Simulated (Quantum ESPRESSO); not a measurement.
## CsICl2 (R-3m) under strain

```yaml
crystal:
  lattice:
    - [3.18372, 1.83812, 4.14586]
    - [-3.18372, 1.83812, 4.14586]
    - [0.00000, -3.67625, 4.14586]
  atoms:
    - { symbol: Cs, position: [0.00000, 0.00000, 0.00000] }
    - { symbol: I, position: [0.50000, 0.50000, 0.50000] }
    - { symbol: Cl, position: [0.70555, 0.70555, 0.70555] }
    - { symbol: Cl, position: [0.29445, 0.29445, 0.29445] }
```
Geometry: a computed entry of the Materials Project; it was not checked against measured cells. It is CsICl2 in R-3m; whether this form has been observed was not checked. Stability against distortions was not tested. Forces on the atoms reach 0.10 eV/Å at this level.

Isotropic strain: all lattice vectors are scaled together, so the volume changes by about three times as much; fractional positions kept.

Method: field gradients by the PAW reconstruction of the field gradient on a scalar-relativistic PBE ground state (a modified build of Quantum ESPRESSO, JTH datasets), 25 Ha, k-mesh 5×5×5 through Γ. Values are those of the named site's first atom. Cores are frozen. Against all-electron runs on small test molecules, this scheme's |Vzz| missed by −3 to −9 % on Cl. Cs, I had no test against all-electron runs. Spin–orbit coupling is left out, a limit on Cs, I. The structure is static (0 K, no zero-point motion).

```tsv
lattice scale factor	Vzz Cs (a.u.)	Vzz I (a.u.)	Vzz Cl (a.u.)
0.98	0.317	17.529	2.164
1	0.311	17.658	2.246
1.02	0.304	17.755	2.322
```
